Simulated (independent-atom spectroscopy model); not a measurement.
## X-ray reflectivity of CaF₂ / SiO₂

Model calculation of the specular X-ray reflectivity by Parratt recursion with Névot-Croce roughness and Henke factors; no beam divergence or background; θ is the grazing angle of incidence, not 2θ. Photon energy 6930.3 eV; layers from the top.

```
layer  density (g/cm³)  thickness (nm)  roughness of its top (nm)
 CaF₂             2.93             6.4                        0.7
 SiO₂              2.2       substrate                       0.34
```

```csv
θ (°),log₁₀ R
0.1,-0.02
0.15,-0.03
0.2,-0.04
0.25,-0.14
0.3,-0.82
0.35,-1.14
0.4,-1.40
0.45,-1.63
0.5,-1.86
0.55,-2.09
0.6,-2.33
0.65,-2.58
0.7,-2.84
0.75,-3.10
0.8,-3.35
0.85,-3.55
0.9,-3.67
0.95,-3.72
1,-3.73
1.05,-3.73
1.1,-3.76
1.15,-3.80
1.2,-3.87
1.25,-3.96
1.3,-4.08
1.35,-4.22
1.4,-4.40
1.45,-4.61
1.5,-4.86
1.55,-5.16
1.6,-5.47
1.65,-5.67
1.7,-5.65
1.75,-5.53
1.8,-5.41
1.85,-5.35
1.9,-5.32
1.95,-5.33
2,-5.38
2.05,-5.46
2.1,-5.57
2.15,-5.72
2.2,-5.91
2.25,-6.16
2.3,-6.48
2.35,-6.95
2.4,-7.71
2.45,-7.94
2.5,-7.28
2.55,-6.95
2.6,-6.77
2.65,-6.67
2.7,-6.64
2.75,-6.64
2.8,-6.68
2.85,-6.75
2.9,-6.85
2.95,-6.97
3,-7.12
3.05,-7.28
```

The reflectivity stays below one half from 0.3° on. Away from its ends the grid shows 2 minima deeper than 0.02 in log₁₀ R, and log₁₀ R is -7.3 at 3.05°.
